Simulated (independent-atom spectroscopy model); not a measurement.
Simulated: specular X-ray reflectivity by Parratt recursion with Névot-Croce roughness and Henke factors; no beam divergence or background; θ is the grazing angle of incidence, not 2θ. Photon energy 8047.8 eV (λ = 1.5406 Å).

**Question.** A film of Ru lies on SrTiO₃ (density 5.12 g/cm³, roughness 0.92 nm). What thickness, density and surface roughness give this curve?

(θ (°), log₁₀ R): (0.100, -0.01), (0.150, -0.02), (0.200, -0.03), (0.250, -0.04), (0.300, -0.05), (0.350, -0.08), (0.400, -0.12), (0.450, -0.20), (0.500, -0.41), (0.550, -0.90), (0.600, -1.66), (0.650, -1.56), (0.700, -1.44), (0.750, -1.55), (0.800, -1.84), (0.850, -2.26), (0.900, -2.51), (0.950, -2.41), (1.000, -2.31), (1.050, -2.35), (1.100, -2.49), (1.150, -2.72), (1.200, -2.95), (1.250, -3.03), (1.300, -3.00), (1.350, -2.97), (1.400, -3.02), (1.450, -3.12), (1.500, -3.26), (1.550, -3.39), (1.600, -3.45), (1.650, -3.47), (1.700, -3.49), (1.750, -3.53), (1.800, -3.60), (1.850, -3.69), (1.900, -3.77), (1.950, -3.83), (2.000, -3.87), (2.050, -3.91)

**Answer.** The curve was made with thickness 11.7 nm, density 12.25 g/cm³ and roughness 0.23 nm. In a fit the fringe spacing fixes the thickness, the fringe contrast, and the critical angle where the film's is the higher one, the density, and the decay at high angle the roughness. Three successive clear minima on this grid, from 0.6° to 1.25°, give λ/(2Δsin θ) ≈ 14 nm without a refraction correction.
